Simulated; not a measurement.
SnO₂ (rutile, P4_2/mnm) under volume change, r²SCAN in a plane-wave PAW code, shape and atoms relaxed at each volume.

```
V (Å³/atom)  E − E(relaxed) (meV/atom)  P (GPa)  gap on the k-mesh (eV)
-----------  -------------------------  -------  ----------------------
10.990                               ?        ?                       ?
11.353                            31.2    14.68                    2.51
11.715                             7.3     6.68                    2.14
12.077                             0.0     0.00                    1.79
12.440                               ?        ?                       ?
12.802                            24.3   -10.07                    1.21
13.164                            51.3   -13.70                    0.98
```

Question: Fill in the missing entries.

Answer: 
- 10.990, E − E(relaxed) (meV/atom): 74.9
- 10.990, P (GPa): 24.20
- 10.990, gap on the k-mesh (eV): 2.92
- 12.440, E − E(relaxed) (meV/atom): 6.5
- 12.440, P (GPa): -5.54
- 12.440, gap on the k-mesh (eV): 1.48

Question: What does a third-order Birch–Murnaghan fit give for V₀, B₀ and B′?

Answer: V₀ = 12.08 Å³/atom, B₀ = 200 GPa, B′ = 5.3.

Question: How does the gap respond to pressure near equilibrium?

Answer: dE_g/d ln V ≈ -10.7 eV, so dE_g/dP = −(dE_g/d ln V)/B₀ ≈ 53 meV/GPa (for the gap sampled on this mesh).

Symmetry was held in the r²SCAN relaxation. Scalar-relativistic: spin–orbit coupling is off unless named, which matters more the heavier the elements.

Potentials: the earlier of the program's two PAW sets. The files were generated under PBE; for other functionals the program regenerates the frozen cores, and for LDA and PBEsol the local potential too.
